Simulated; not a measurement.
Trial structures of La2NCl3

La2NCl3 was placed in 8 structures, taken from a database of computed structures, borrowed from other compounds or built from prototypes, and relaxed with PBEsol and then r2SCAN+rVV10 in a PAW code, symmetry kept. Energies are static, from a final single point; gaps are the least over its mesh and special points. Computed values for non-magnetic cells; some structures come from databases, others from prototypes and may be hypothetical.

| start | ends in | volume (Å³/atom) | energy, r2SCAN+rVV10 (meV/atom) | gap, r2SCAN+rVV10 (eV) | shaken (PBEsol) |
| --- | --- | --- | --- | --- | --- |
| Sr2PdO3 type (No. 71) | Immm | 21.88 | 1368 | metal | not tested |
| Mg2SiNi3 type (No. 166) | R-3m | 32.54 | 2029 | metal | falls 1714 meV |
| K2NaCl3 type (No. 164) | P-3m1 | 23.17 | 750 | 1.85 | falls 500 meV |
| Li2CeO3 type (No. 65) | Cmmm | 28.58 | 1537 | metal | not tested |
| database cell Ibam (12 atoms) | Ibam | 24.18 | 0 | 3.62 | not tested |
| Ce2CuGe3 type (No. 187) | P-6m2 | 20.41 | 1340 | metal | falls 1023 meV |
| Ca2CuO3 type (No. 71) | Immm | 21.88 | 1368 | metal | not tested |
| Sn2GeTe3 type (No. 164) | P-3m1 | 23.17 | 750 | 1.85 | falls 474 meV |

Energies count from the lowest cell; the last column tells what a randomly displaced small cell does when relaxed without symmetry, which tests only the distortions that fit it.

Of the symmetric cells the lowest is the one started from database cell Ibam (12 atoms), which ends in Ibam (No. 72), 750 meV an atom below the next (K2NaCl3 type (No. 164)). Other structures, not tried here, could lie lower.

The start from Sn2GeTe3 type (No. 164) relaxes into the same structure as K2NaCl3 type (No. 164). The start from Sr2PdO3 type (No. 71) relaxes into the same structure as Ca2CuO3 type (No. 71). The falls are PBEsol's, in meV an atom on the shaken cell's own mesh; a cell that falls isn't a minimum, and its place in the table may change once it distorts.

The cells in order of energy (the first three):
- database cell Ibam (12 atoms): Ibam, 24.18 Å³ an atom. Around La lie 2 N at 2.35 Å and 4 Cl at 2.92–3.02 Å; around N lie 4 La at 2.35 Å; around Cl lie 4 La at 2.99 Å and 2 Cl at 3.07 Å; around Cl lie 2 La at 2.92–3.02 Å.
- K2NaCl3 type (No. 164): P-3m1, 23.17 Å³ an atom. Around La lie 3 Cl at 2.72 Å and 3 N at 2.89 Å; around N lie 6 La at 2.89 Å; around Cl lie 3 La at 2.72 Å and 3 Cl at 3.15 Å; around Cl lie 6 Cl at 3.15 Å.
- Ce2CuGe3 type (No. 187): P-6m2, 20.41 Å³ an atom. Around La lie 3 N at 3.08 Å and 9 Cl at 3.08–3.19 Å and 1 La at 3.16 Å; around N lie 3 Cl at 2.64 Å and 6 La at 3.08 Å; around Cl lie 3 Cl at 2.64 Å and 6 La at 3.19 Å; around Cl lie 3 N at 2.64 Å and 6 La at 3.08 Å.

The lowest symmetric cell:
```yaml
crystal:
  lattice:
    - [-3.43506, 6.88210, 3.06787]
    - [3.43506, -6.88210, 3.06787]
    - [3.43506, 6.88210, -3.06787]
  atoms:
    - { symbol: La, position: [0.59443, 0.32181, 0.91624] }
    - { symbol: La, position: [0.40557, 0.67819, 0.08376] }
    - { symbol: La, position: [0.90557, 0.82181, 0.72739] }
    - { symbol: La, position: [0.09443, 0.17819, 0.27261] }
    - { symbol: N, position: [0.25000, 0.25000, 0.00000] }
    - { symbol: N, position: [0.75000, 0.75000, 0.00000] }
    - { symbol: Cl, position: [0.25000, 0.75000, 0.50000] }
    - { symbol: Cl, position: [0.75000, 0.25000, 0.50000] }
    - { symbol: Cl, position: [0.80485, 0.19554, 0.00039] }
    - { symbol: Cl, position: [0.19515, 0.80446, 0.99961] }
    - { symbol: Cl, position: [0.69515, 0.69554, 0.39069] }
    - { symbol: Cl, position: [0.30485, 0.30446, 0.60931] }
```

The runs are scalar-relativistic, without spin-orbit coupling.

Wall times with 6 to 12 atoms in the input: r2SCAN+rVV10 single point (8 runs), 44 s to 3.1 min each; PBEsol relaxation (12 runs), 50 s to 19 min each; r2SCAN+rVV10 relaxation (8 runs), 2.9 to 12 min each. They ran on 2 to 4 threads of various Arm Neoverse and Intel Xeon processors. Launch command of the longest: `dft run input.yaml --threads 2 --pin off --max-ram 2211MiB --backend cpu --events-out ev --progress --plain --runs-dir out`. The times give a sense of scale, and aren't a controlled comparison. The hosts were shared with other jobs. The program was a development build.
